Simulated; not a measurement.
## How far is this Hf2B from the hull?

Computed with DFT PBE, scalar-relativistic, plane waves, PAW. All cells share a 420 eV cutoff and Γ-centred k meshes spaced about 0.3 Å⁻¹ or finer (0.25 for metals, 2π included). No spin polarisation.

Formation energies are uncorrected and refer to the elements' standard structures at the same level.

All energies are static (0 K, no zero-point motion). These runs have no spin–orbit coupling, which can matter for Hf.

The competitors are the elements and 4 reference phases of this chemical system (from databases or known types: HfB, HfB12, HfB2, HfB3), relaxed at the same level; other known phases may be missing.

The candidate was reached from: a cell proposed by chemical analogy.

```yaml
crystal:
  lattice:
    - [3.16999, 0.00000, 0.00000]
    - [-1.58500, 2.74530, 0.00000]
    - [0.00000, 0.00000, 11.33298]
  atoms:
    - { symbol: Hf, position: [0.00000, 0.00000, 0.15110] }
    - { symbol: Hf, position: [0.00000, 0.00000, 0.84890] }
    - { symbol: Hf, position: [0.33333, 0.66667, 0.38870] }
    - { symbol: Hf, position: [0.66667, 0.33333, 0.61130] }
    - { symbol: B, position: [0.33333, 0.66667, 0.99946] }
    - { symbol: B, position: [0.66667, 0.33333, 0.00054] }
```

Question: Is it stable, and against what?

Answer: Not stable. Its formation energy is -0.461 eV/atom. The lowest competing mixture at this composition is this:

| phase | space group | source | share of atoms | ΔE_f (eV/atom) |
| --- | --- | --- | --- | --- |
| Hf | - | element | 0.5000 | -0.0012 |
| HfB2 | P6/mmm (No. 191) | COD | 0.5000 | -1.008 |

The lowest database cell of Hf (-0.0012) lies slightly below the reference, hence the non-zero entry.

The mixture lies at -0.505 eV/atom, and the candidate lies 44 meV/atom above it. The candidate matches no cell in the subsets of the Crystallography Open Database and the Materials Project at hand. Such a margin is small enough for a metastable phase. Phonons aren't part of this comparison. It holds B–B nets (shortest 1.83 Å).
